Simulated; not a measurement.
AlP (NiAs type, P6_3/mmc) at seven volumes, PBEsol (plane waves, PAW), shape and atoms relaxed at each. One row is withheld.

```
V (Å³/atom)  P (GPa)
-----------  -------
14.458             ?
14.934          7.74
15.411          3.57
15.888          0.00
16.364         -3.06
16.841         -5.67
17.317         -7.90
```

Problem. Fit the shown pressures and predict the withheld one.

Solution. P = (3/2)B₀(x^(7/2) − x^(5/2))[1 + (3/4)(B′ − 4)(x − 1)] with x = (V₀/V)^(2/3). Least squares on the six rows gives V₀ = 15.887 Å³/atom, B₀ = 110 GPa, B′ = 4.20. At V = 14.458, x = 1.0649 and P = 12.64 GPa. The run itself gave 12.62 GPa.

The start of the workflow was typed in or built on a structure type; neither database checked (COD, Materials Project) lists it. It is not the phase usual at ambient conditions (space group No. 216). Symmetry was held in the PBEsol relaxation; of distortions, only those at the zone centre were tested.

Potentials: the earlier of the program's two PAW sets. The files were generated under PBE; for other functionals the program regenerates the frozen cores, and for LDA and PBEsol the local potential too.
